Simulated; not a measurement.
Mg2TeS, ordered on the rocksalt lattice (P4/mmm) with 4 atoms a cell, relaxed with r2SCAN: 7 runs in a plane-wave code, each a construction of maximally localised Wannier functions. The symmetry is P4/mmm (No. 123, tetragonal); conventional cell a = 3.988 Å, c = 5.592 Å, 22.23 Å³ an atom. S is surrounded by 6 Mg at 2.80–2.82 Å; Mg is surrounded by 2 S at 2.80 Å and 4 Te at 2.82 Å; Te is surrounded by 6 Mg at 2.80–2.82 Å; Mg is surrounded by 2 Te at 2.80 Å and 4 S at 2.82 Å. (Calculated; spin-unpolarised; the phase may be known or hypothetical.)

```yaml
crystal:
  lattice:
    - [3.98813, 0.00000, 0.00000]
    - [0.00000, 3.98813, 0.00000]
    - [0.00000, 0.00000, 5.59177]
  atoms:
    - { symbol: S, position: [0.00000, 0.00000, 0.00000] }
    - { symbol: Mg, position: [0.00000, 0.00000, 0.50000] }
    - { symbol: Te, position: [0.50000, 0.50000, 0.50000] }
    - { symbol: Mg, position: [0.50000, 0.50000, 0.00000] }
```

Windows count from the top of the filled bands; a dash means that no such window was set (without an outer window there is no disentanglement).

```csv
functional,SCF mesh,trial orbitals,functions,mesh,window (eV),frozen (eV),Ω total (Å²),Ω invariant (Å²),largest spread (Å²),least projectability,"interpolation miss of the model's filled bands (eV, to the nearest computed level)"
PBE,6×6×4,"S s, S p, Te s, Te p",8,4×4×4,–,–,14.86,12.15,2.08,0.85,0.154
PBE,6×6×4,"S s, S p, Te s, Te p",8,4×4×2,–,–,14.19,11.46,2.04,0.85,0.220
PBE,6×6×4,"S s, S p, Te s, Te p",8,6×6×4,–,–,15.58,12.84,2.22,0.85,0.053
PBE,6×6×4,"S p, Te p",6,4×4×4,–,–,14.84,14.68,2.85,0.82,0.151
r2SCAN,6×6×4,"S s, S p, Te s, Te p",8,4×4×4,–,–,14.25,11.56,2.01,0.88,0.115
r2SCAN,6×6×4,"S p, Te p",6,4×4×4,–,–,14.24,14.12,2.72,0.83,0.113
HSE06,4×4×4,"S s, S p, Te s, Te p",8,4×4×4,–,–,14.38,11.68,2.03,0.88,–
```

A dash in the last column means that the miss wasn't evaluated.

For S s, S p, Te s, Te p with PBE the spread goes 14.19 Å² (4×4×2), 14.86 Å² (4×4×4), 15.58 Å² (6×6×4): finite differences on a coarse mesh understate it.

No spin-orbit coupling is included; it can move band edges with weight on the heavy atoms by tenths of an eV.

Cost: 7 timed runs behind this (inputs of 4 atoms) needed 1.4 to 53 s of wall time each (median 2.1 s), on 4 threads of Intel Xeon Platinum 8488C (Sapphire Rapids). Launch command: `dft run input.yaml --threads 4 --pin off --max-ram 3686MiB --backend cpu --events-out ev --progress --plain --runs-dir out`. The hosts were shared with other jobs. The program was a development build.
